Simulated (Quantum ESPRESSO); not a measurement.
```yaml
crystal:
  lattice:
    - [3.14528, 0.00000, 0.00000]
    - [-1.57264, 2.72389, 0.00000]
    - [0.00000, 0.00000, 5.09689]
  atoms:
    - { symbol: Al, position: [0.00000, 0.00000, 0.99141] }
    - { symbol: Ga, position: [0.66667, 0.33333, 0.49717] }
    - { symbol: N, position: [0.66667, 0.33333, 0.11180] }
    - { symbol: N, position: [0.00000, 0.00000, 0.62816] }
```
The cell was made here from a computed Materials Project entry: Al1 and its equivalents moved by 0.04 Å along (0.00, 0.00, -1.00), space group kept. The parent is AlGaN2 in P3m1; whether this form has been observed was not checked. Stability against distortions was not tested.

A lattice sum over point charges, one formal value an element (Al +3, Ga +3, N -3), with no Sternheimer factor, costs far less than a self-consistent run. Taken along the main axis of each site's self-consistent tensor, it gives:

```tsv
site	V along that axis, point charges (a.u.)
Al (atom 1)	-0.009
Ga (atom 2)	-0.006
N1 (atom 3)	-0.007
N2 (atom 4)	0.023
```

How do the values of the PAW reconstruction of the field gradient on a scalar-relativistic PBE ground state (a modified build of Quantum ESPRESSO, JTH datasets) compare?


| site | Vzz, PAW (a.u.) | PAW over point charges |
|---|---|---|
| Al | -0.065 | 7.3 |
| Ga | 0.068 | -11 |
| N1 | 0.208 | -29 |
| N2 | -0.185 | -8.1 |
Along that axis the sign differs on Ga, N1, N2.  Cores are frozen. Against all-electron runs on small test molecules, this scheme's |Vzz| missed by −7 % on Al, −8 % on Ga, under 1 % on N.
